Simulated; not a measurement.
The relaxed structure here is a generated cell of InSb: the first start was made by placing the elements on the sites of a structure type, and the end was not matched to a known phase here, so it may be hypothetical. Known forms of InSb include space group No. 216.

One stationary structure of InSb. Calculation: PBEsol (plane waves to 420 eV, PAW, scalar-relativistic).

```xyz
8
Lattice="3.9936 0.0000 0.0000 -1.9968 3.4585 0.0000 0.0000 0.0000 17.4221" Properties=species:S:1:pos:R:3 pbc="T T T"
In     0.0000     2.3057     2.9329
In     1.9968     1.1528    11.6439
In     1.9968     1.1528    14.4892
In     0.0000     2.3057     5.7782
Sb     0.0000     2.3057     9.7501
Sb     1.9968     1.1528     1.0391
Sb     1.9968     1.1528     7.6719
Sb     0.0000     2.3057    16.3830
```

Find the space group and the Wyckoff positions (tolerance 0.01 Å).

Space group P6₃/mmc (No. 194); a = 3.9936 Å, b = 3.9936 Å, c = 17.4221 Å, α = 90.00°, β = 90.00°, γ = 120.00°

```
atom  site  symmetry       x       y       z
----  ----  --------  ------  ------  ------
In      4f       3m.  0.3333  0.6667  0.1683
Sb      4f       3m.  0.6667  0.3333  0.0596
```

Give the shortest distances between elements (the closest pairs, up to four, under 3.6 Å).

In–In 2.85 Å; In–Sb 2.98 Å; Sb–Sb 3.10 Å.

| Quantity | Value |
|---|---|
| Volume per atom | 30.08 Å³ |
| Band gap | zero (metallic) |
| Density of states at the Fermi level | about 0.48 states/eV/atom (0.05 eV Fermi–Dirac broadening, 13×13×3 k-mesh) |

No spin polarisation in the result.

The run could not lose the symmetry of its start: the end is stationary, and may be a saddle point rather than a minimum.
